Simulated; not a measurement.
Ga2S3:
```xyz
5
Lattice="3.5931 0.0000 0.0000 -1.7965 3.1117 0.0000 0.0000 0.0000 38.0000" Properties=species:S:1:pos:R:3 pbc="T T F"
S      1.7965     1.0372    16.0532
Ga     0.0000     0.0000    17.0915
S      0.0000     0.0000    19.2782
Ga     0.0000     2.0745    20.8201
S      1.7965     1.0372    21.9468
```
Free-standing layer in the xy plane with vacuum along z and no interaction between images.

Relaxed with r²SCAN+D4.

Question: All from the unnamed program at the r²SCAN+D4 level (PAW), unless another level is named. Give the HSE06 gap on the r²SCAN+D4 cell.

Answer: 2.77 eV.

Space group P3m1 (polar In2Se3 (zinc-blende-like)-type). The layer was typed in or built on a layer type; whether it exists free-standing was not checked. The r²SCAN+D4 relaxation kept the symmetry of its start; whether a distortion lowers the energy is not shown. Spin–orbit coupling is left out wherever it is not named.

Potentials: the later of the program's two PAW sets.
